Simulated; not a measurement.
# TiAl3-type ThPb₃

Computed with an electronic-structure code (plane waves, PAW, 420 eV cutoff): LDA, scalar-relativistic, no spin polarisation, 10×10×10 k-mesh, Gaussian smearing of 0.05 eV. The datasets are the program's generated set soft_2.

```
CELL_PARAMETERS angstrom
-2.29836 2.29836 5.29647
2.29836 -2.29836 5.29647
2.29836 2.29836 -5.29647
ATOMIC_POSITIONS crystal
Th 0.00000 0.00000 0.00000
Pb 0.50000 0.50000 0.00000
Pb 0.75000 0.25000 0.50000
Pb 0.25000 0.75000 0.50000
```

This is a trial structure; measured cells of the compound in the Crystallography Open Database are in space group Pm-3m.

The cell above was scaled in volume, and shape and atoms were relaxed at each volume within its symmetry. Energies are counted from the cell above.

```csv
V (Å³/atom),ΔE (meV/atom),P (GPa)
26.86,?,?
27.42,2.5,1.5
27.98,0.0,0.0
28.54,2.4,-1.3
29.10,9.1,-2.5
```

(1) Fill in the withheld row.

(2) What do the points give for the equilibrium volume, the bulk modulus and its pressure derivative (third-order Birch–Murnaghan)?

Answers:

(1) ΔE (meV/atom): 10.4, P (GPa): 3.1.

(2) V0 = 27.97 Å³/atom, B0 = 69 GPa, B0′ = 4.6.

B0·V0 = 69.4 GPa × 27.97 Å³ = 12.11 eV/atom sets the scale: near the minimum ΔE ≈ ½ B0 V0 x², with x = V/V0 − 1, and a pressure of 0.7 GPa squeezes the volume by about 1 %. At the ends of the curve: x = −4.0 % predicts 9.6 meV/atom and the run gives 10.4; x = +4.0 % predicts 9.8 meV/atom and the run gives 9.1. The curve is steeper than the parabola on the compressed side and flatter on the expanded side: the bulk modulus rises with pressure.

These numbers lack spin–orbit coupling. The run is a metal.

Wall time of the runs with 4 atoms in the input, where recorded: LDA fixed-volume relaxation (4 runs), 28 to 31 s each; LDA single point, 51 s. They ran on 4 threads (processor not recorded). The times give a sense of scale, and aren't a controlled comparison. The program was a development build.
